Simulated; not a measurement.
Theory: DFT PBE, scalar-relativistic, plane waves, PAW. Settings: cutoff 420 eV, Γ-centred meshes spaced at most about 0.3 Å⁻¹, and about 0.25 Å⁻¹ or finer for metals (2π included), Gaussian smearing. No spin polarisation.

Energies over the elements count from the elements' standard structures at the same level, with no fitted energy shifts.

Temperature and zero-point effects are left out. The reference form of C is held partly by dispersion forces, which this level lacks.

The competitors are the elements and 10 reference phases of this chemical system (from databases or known types, among them Ti2C, Ti3C2, Ti8C5, TiC, Zr10C9, ZrC, ZrTi, ZrTi2), relaxed at the same level; other known phases may be missing.

Question: Propose a crystal containing Zr, Ti and C that lies within 0.1 eV/atom of the hull of database phases or under it, and is metallic.

Answer: ZrTi3C4, space group Pmmm (No. 47), at -0.777 eV/atom against the elements, with no gap on its mesh. Zr has 6 C at 2.22–2.28 Å, 10 Ti at 3.14–3.16 Å and 2 Zr at 3.14 Å; around Ti on a site of symmetry mm2 lie 6 C at 2.19–2.24 Å, 8 Ti at 3.06–3.21 Å and 4 Zr at 3.16 Å; Ti on a site of symmetry mmm has 6 C at 2.16–2.22 Å, 10 Ti at 3.12–3.14 Å and 2 Zr at 3.14 Å; around C on a site of symmetry mm2 lie 4 Ti at 2.16–2.22 Å and 2 Zr at 2.28 Å; 2 more sites not described.

```xyz
8
Lattice="3.1379 0.0000 0.0000 0.0000 4.4471 0.0000 0.0000 0.0000 6.2747" Properties=species:S:1:pos:R:3 pbc="T T T"
Zr    1.5690    2.2235    3.1374
Ti    0.0000    0.0000    1.5318
Ti    0.0000    0.0000    4.7429
Ti    1.5690    2.2235    0.0000
C     0.0000    2.2235    4.7866
C     1.5690    0.0000    0.0000
C     0.0000    2.2235    1.4881
C     1.5690    0.0000    3.1374
```

The lowest competing mixture:

```
phase      space group         source  share of atoms  ΔE_f (eV/atom)
  TiC  Fm-3m (No. 225)  textbook type          0.7500          -0.831
  ZrC  Fm-3m (No. 225)  textbook type          0.2500          -0.858
```

The candidate lies 61 meV/atom above it. The candidate matches no cell in the subsets of the Crystallography Open Database and the Materials Project at hand. It is metastable at best. Whether it is a true minimum wasn't tested by phonons. Other answers may fit too; this one was computed.
